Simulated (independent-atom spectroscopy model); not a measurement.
Calculated core-loss signals from Born partial cross sections, each subshell integrated from its own tabulated edge; fine structure, white lines and giant resonances are missing. Listed are K, p, d and f edges from 35 to 3200 eV; where a pair is split by more than 0.35 of the window only the lower edge is given, and overlap of windows is ignored. Conditions: 80 keV beam, collection semi-angle 10 mrad, window 50 eV.

Question: Every element of the compound shows at least one peak. Which elements are present, and in what ratio?

| edge (eV) | relative intensity |
| --- | --- |
| 37 | 100.0 |
| 512 | 5.5 |
| 685 | 2.5 |

In this model the signal per atom, relative to the largest, is 1.00 for the peak at 37, 0.00758 for the peak at 685.

Answer: V₃F₁₀. Assignments: 37 V M2,3, 512 V L2,3, 685 F K. Intensity over signal per atom gives V 100.0/1.00 ≈ 100, F 2.5/0.00758 ≈ 330, in the ratio 3 : 10.
